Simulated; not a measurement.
# KMgC₃: reading a single point

```
K Mg C
1.0
     3.83125    0.00000    0.00000
     0.00000    3.83125    0.00000
     0.00000    0.00000    3.83125
K Mg C
1 1 3
Direct
  0.50000 0.50000 0.50000
  0.00000 0.00000 0.00000
  0.50000 0.00000 0.00000
  0.00000 0.50000 0.00000
  0.00000 0.00000 0.50000
```

The numbers come from plane-wave PAW DFT: PBE, no spin polarisation, 420 eV, 9×9×9 Γ-centred k points, fermi-dirac occupations (width 0.1 eV). Nothing was relaxed.

Electronic structure: It is a metal, with about 2.8 states/eV a cell as the mean within 0.25 eV of the Fermi level, mostly C p (93 %).
Stress: The pressure is 40.3 GPa (compression positive), so with the atoms held at these fractions the cell would first expand.
Contacts: Mg–C at 1.92 Å: least valence density 0.43 e/Å³ and ELF 0.11 there. K–C at 2.71 Å: least valence density 0.14 e/Å³ and ELF 0.06 there. These are pseudo-fields; inside the PAW spheres they differ from the all-electron ones.
Forces: The forces vanish by the symmetry of the sites.

Origin: a known structure type with other elements, at an estimated volume, so it need not be a known compound. Caveats: atoms or cell far from equilibrium.

The run behind this (5 atoms in its input) took 20 s on one thread (processor not recorded). The program was a development build.
